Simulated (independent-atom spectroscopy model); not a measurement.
Data sheet for SrCu₄As₂ from an independent-atom model

Density 6.826 g/cm³ (from a cell in the Crystallography Open Database); formula mass 492 g/mol; mass fractions Sr 17.8 %, Cu 51.7 %, As 30.5 %.

**Photoelectron survey.** Simulated survey. Each area is atoms × Dirac-Hartree-Slater cross section × dipole angular factor (unpolarised light) × TPP-2M mean free path, with flat transmission and tabulated elemental binding energies, so there are no chemical shifts. The TPP-2M gap parameter is set to 0, which shortens the paths if the solid is an insulator. Listed are full shells bound by more than 14 eV, with kinetic energy above 150 eV and area above 1 % of the strongest (a doublet is listed only if both partners pass the cuts on binding and kinetic energy, and then whole if its stronger partner passes 1 %); Auger lines and the 2s levels of N, O and F are left out, and shallow levels are bands in real solids.

Conditions: photon energy 1253.6 eV, 54.7° between source and analyser.

Peaks as binding energy (eV) (assignment, relative intensity): 20.1 (Sr 4p3/2, 1.8), 21.6 (Sr 4p1/2, 0.93), 41.7 (As 3d, 15.6), 75.1 (Cu 3p3/2, 23.6), 77.3 (Cu 3p1/2, 12.2), 122.5 (Cu 3s, 12.3), 134.2 (Sr 3d5/2, 11.7), 136.0 (Sr 3d3/2, 8.0), 141.2 (As 3p3/2, 18.0), 146.2 (As 3p1/2, 9.3), 204.7 (As 3s, 8.0), 270.0 (Sr 3p3/2, 13.0), 280.3 (Sr 3p1/2, 6.6), 358.7 (Sr 3s, 5.0), 932.7 (Cu 2p3/2, 100.0), 952.3 (Cu 2p1/2, 49.4), 1096.7 (Cu 2s, 19.5).

**Photon attenuation.** Calculated by the mixture rule from the Elam, Ravel and Sieber tables (narrow beam).

```
hν (keV)  μ/ρ (cm²/g)  half-value layer (mm)  photo (%)  coherent (%)  incoherent (%)
    2.76         1210               0.000839       99.6           0.4             0.0
       5        253.1                0.00401       98.8           1.2             0.0
      10        135.4                0.00750       98.7           1.2             0.1
      15        72.03                 0.0141       98.5           1.4             0.1
   17.48        61.32                 0.0166       98.5           1.3             0.2
    38.7        6.932                  0.146       94.5           3.7             1.8
   59.54        2.111                  0.481       88.0           5.9             6.0
     123       0.3651                   2.78       57.8           9.6            32.6
     200       0.1694                   5.99       28.9           8.3            62.8
   661.7      0.07194                   14.1        2.6           1.9            95.5
```

**Electron-excited X-ray lines.** Simulated for a thin foil from relativistic binary-encounter-Bethe cross sections with tabulated yields, Coster-Kronig feeding and branching; no absorption or detector response. Only a fixed set of main lines is modelled (Kα, Kβ; from Sc Lℓ, Lη, Lα, Lβ1-4,6,15, Lγ1-3; from Gd Mα and Mβ, which are rough), and Siegbahn partners within 80 eV are merged at their weighted mean. Lines under 0.5 % are left out.

Conditions: 60 keV beam, spectrum up to 10 keV.

```tsv
energy (keV)	assignment	relative intensity
0.811	Cu Lℓ	6.2
0.831	Cu Lη	1.5
0.929	Cu Lα1,2	100.0
0.949	Cu Lβ1	25.7
1.022	Cu Lβ3,4	5.0
1.120	As Lℓ	2.2
1.155	As Lη	0.85
1.282	As Lα1,2	48.3
1.317	As Lβ1	20.4
1.384	As Lβ3,4	2.8
1.582	Sr Lℓ	1.0
1.806	Sr Lα1,2	24.9
1.872	Sr Lβ1	10.7
1.943	Sr Lβ3,4	1.5
8.041	Cu Kα1,2	70.5
8.905	Cu Kβ1,3	9.4
```

**Core-loss edges.** Simulated for a thin specimen: atoms × partial cross section (first Born approximation, Dirac-Hartree-Slater continuum), single scattering, no white lines or giant resonances. Listed are K, p, d and f edges from 35 to 3200 eV; where a pair is split by more than 0.35 of the window only the lower edge is given, and overlap of windows is ignored.

Conditions: 100 keV beam, collection semi-angle 10 mrad, window 50 eV.

| edge (eV) | assignment | relative intensity | cross section (b) |
| --- | --- | --- | --- |
| 42 | As M4,5 | 100.0 | 123000 |
| 75 | Cu M2,3 | 30.5 | 18700 |
| 134 | Sr M4,5 | 11.4 | 27800 |
| 141 | As M2,3 | 4.8 | 5930 |
| 270 | Sr M2,3 | 1.3 | 3160 |
| 933 | Cu L3 | 0.65 | 401 |
| 1324 | As L3 | 0.10 | 122 |
